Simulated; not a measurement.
PtAs2:
```xyz
6
Lattice="6.1581 0.0000 0.0000 0.0000 6.1581 0.0000 0.0000 0.0000 26.0000" Properties=species:S:1:pos:R:3 pbc="T T F"
Pt     0.0000     0.0000    13.0000
Pt     3.0790     3.0790    13.0000
As     0.8208     3.8998    13.0000
As     5.3373     2.2583    13.0000
As     3.8998     5.3373    13.0000
As     2.2583     0.8208    13.0000
```
The layer is periodic in x and y and isolated along z.

Relaxed with PBE. Special points in fractions of this cell's reciprocal vectors: M (0.500, 0.500, 0.000); Γ (0.000, 0.000, 0.000); X (0.000, 0.500, 0.000).

List the band energies nearest the Fermi level at these points for PBE (plane waves, PAW).

In eV from the Fermi level; about four levels below and three above (degenerate sets whole), none deeper than 8.9 eV; points with the same levels are listed once.

| k | below | above |
|---|---|---|
| M | -0.55 -0.55 -0.07 -0.07 | 0.03 0.03 0.62 0.62 |
| Γ | -2.62 -2.62 -1.88 -1.71 -0.97 | 1.55 2.20 2.20 |
| X | -1.27 -1.27 -0.89 -0.89 | 1.29 1.29 2.82 2.82 |

Space group P4/mbm (planar pentagonal (Cairo)-type). The layer was typed in or built on a layer type; whether it exists free-standing was not checked. It is flat by the symmetry kept. The PBE relaxation kept the symmetry of its start; whether a distortion lowers the energy is not shown. No spin polarisation was allowed. The k-mesh of the run shows a gap of only about 0.08 eV; a semilocal functional can be wrong on whether so small a gap is open or closed. Scalar-relativistic: spin–orbit coupling is off unless named, which matters more the heavier the elements.

Potentials: the later of the program's two PAW sets.
